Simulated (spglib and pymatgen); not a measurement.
```
Ti3AlC
1.0
    4.16994     0.00000     0.00000
    0.00000     4.16994     0.00000
    0.00000     0.00000     4.16994
Ti Al C
3 1 1
Direct
  0.50000   0.50000   0.00000
  0.00000   0.50000   0.50000
  0.50000   0.00000   0.50000
  0.00000   0.00000   0.00000
  0.50000   0.50000   0.50000
```

Q: Give the reciprocal lattice vectors (with 2π) and the volume of the Brillouin zone.

A: rows in 1/Å:
```
1.5068  0.0000  0.0000
0.0000  1.5068  0.0000
0.0000  0.0000  1.5068
```

Zone volume 3.421 Å⁻³.

Q: How many irreducible k-points remain of a Γ-centred 8×8×8 mesh, with time reversal?

A: 35 of 512.

Structure: Materials Project mp-3271, relaxed with DFT. (spglib and pymatgen; tolerance 0.01 Å.)
